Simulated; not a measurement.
Total density of states per atom from the unnamed program at the PBEsol level (PAW), in 0.25 eV bins, energy from the Fermi level:

```tsv
E (eV)	states/eV/atom
-5.50	0.00
-5.25	0.04
-5.00	0.08
-4.75	0.11
-4.50	0.13
-4.25	0.15
-4.00	0.18
-3.75	0.20
-3.50	0.23
-3.25	0.26
-3.00	0.29
-2.75	0.33
-2.50	0.38
-2.25	0.45
-2.00	0.58
-1.75	0.66
-1.50	0.73
-1.25	0.85
-1.00	0.86
-0.75	1.03
-0.50	34.8
-0.25	21.1
0.00	0.91
0.25	1.88
0.50	1.95
0.75	1.35
1.00	1.35
1.25	1.60
1.50	1.78
1.75	1.56
2.00	1.09
2.25	0.81
2.50	0.71
2.75	0.69
3.00	1.02
3.25	1.48
3.50	1.27
3.75	1.70
4.00	1.30
4.25	1.04
4.50	0.93
4.75	0.85
```

Question: Which of these materials gives this?
(A) YbNi2P2, I4/mmm (Yb on 2a, P on 4e, Ni on 4d)
(B) Au, fcc (Cu type)
(C) Yb, fcc (Cu type)
(D) Sr, fcc (Cu type)

Answer: C, Yb, fcc (Cu type). Within 0.5 eV of the Fermi level: Yb 4f 92 %, Yb 5d 7 %. Projections are on Löwdin-orthogonalised atomic valence shells; empty p or d shells of many metals are not among them.

Space group Fm-3m (fcc (Cu type)). The cell was relaxed with PBEsol under the symmetry of its start. The workflow began spin-polarised and lost its moments. The volume lies over 15 % below that of the usual cell of this phase: another minimum, or an error of the functional. The 4f shell is in the valence. No Hubbard U is applied. Spin–orbit coupling is left out wherever it is not named.

Potentials: the later of the program's two PAW sets.
